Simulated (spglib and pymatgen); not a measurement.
This cell was written in a non-standard basis with a shifted origin.

```cif
data_F4Rb2Zn
_chemical_formula_sum 'F4 Rb2 Zn1'
_space_group_name_H-M_alt 'P 1'
_space_group_IT_number 1
_cell_length_a 7.43652
_cell_length_b 7.43652
_cell_length_c 9.44971
_cell_angle_alpha 64.904
_cell_angle_beta 155.216
_cell_angle_gamma 133.839
loop_
_space_group_symop_operation_xyz
  'x, y, z'
loop_
_atom_site_label
_atom_site_type_symbol
_atom_site_fract_x
_atom_site_fract_y
_atom_site_fract_z
_atom_site_occupancy
F1 F 0.08697 0.42744 0.67629 1
F2 F 0.93923 0.07518 0.17629 1
F3 F 0.58697 0.92744 0.67629 1
F4 F 0.23471 0.77970 0.17629 1
Rb1 Rb 0.43996 0.57445 0.17629 1
Rb2 Rb 0.73398 0.28043 0.17629 1
Zn1 Zn 0.08697 0.92744 0.17629 1
```

Problem. What is the symmetry of this crystal? Give space group, standard cell and sites.

Solution. Tetragonal, point group 4/mmm, Pearson symbol tI14; the primitive cell holds 7 atoms. Sites, in one of the equivalent choices of origin:

Space group I4/mmm (No. 139); a = b = 4.123 Å, c = 13.683 Å, α = β = γ = 90.00°

| atom | site | symmetry | x | y | z |
|---|---|---|---|---|---|
| Rb | 4e | 4mm | 0.0000 | 0.0000 | 0.3530 |
| Zn | 2a | 4/mmm | 0.0000 | 0.0000 | 0.0000 |
| F | 4e | 4mm | 0.0000 | 0.0000 | 0.1477 |
| F | 4c | mmm. | 0.0000 | 0.5000 | 0.0000 |

The structure is the DFT-relaxed one (GGA, GGA+U or r2SCAN) of Materials Project entry mp-1025286. Worked out with spglib and pymatgen to 0.01 Å.
